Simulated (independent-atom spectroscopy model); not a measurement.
X-ray reflectivity of WO₃ / CeO₂ / Pt / Ga₂O₃ / GaN

Simulated: specular X-ray reflectivity by Parratt recursion with Névot-Croce roughness and Henke factors; no beam divergence or background; θ is the grazing angle of incidence, not 2θ. Photon energy 8047.8 eV; layers from the top.

```
layer  density (g/cm³)  thickness (nm)  roughness of its top (nm)
  WO₃             6.11            6.51                       0.65
 CeO₂             6.92            2.19                        0.5
   Pt            20.17            2.63                       0.49
Ga₂O₃             5.74            1.89                       0.33
  GaN             6.15       substrate                       0.49
```

```csv
θ (°),log₁₀ R
0.1,-0.02
0.15,-0.03
0.2,-0.04
0.25,-0.06
0.3,-0.09
0.35,-0.19
0.4,-0.41
0.45,-0.81
0.5,-1.13
0.55,-1.06
0.6,-1.00
0.65,-1.03
0.7,-1.16
0.75,-1.36
0.8,-1.61
0.85,-1.83
0.9,-1.90
0.95,-1.89
1,-1.90
1.05,-1.96
1.1,-2.10
1.15,-2.30
1.2,-2.54
1.25,-2.75
1.3,-2.86
1.35,-2.89
1.4,-2.93
1.45,-3.04
1.5,-3.23
1.55,-3.52
1.6,-3.95
1.65,-4.50
1.7,-4.72
1.75,-4.55
1.8,-4.51
1.85,-4.62
1.9,-4.76
1.95,-4.68
2,-4.45
2.05,-4.26
2.1,-4.16
2.15,-4.13
2.2,-4.15
2.25,-4.21
2.3,-4.28
2.35,-4.33
2.4,-4.36
2.45,-4.38
2.5,-4.41
2.55,-4.46
2.6,-4.53
2.65,-4.63
2.7,-4.73
2.75,-4.83
2.8,-4.91
2.85,-4.98
2.9,-5.05
2.95,-5.14
3,-5.23
3.05,-5.34
```

The reflectivity stays below one half from 0.4° on. Away from its ends the grid shows 3 minima deeper than 0.02 in log₁₀ R, and log₁₀ R is -5.3 at 3.05°.
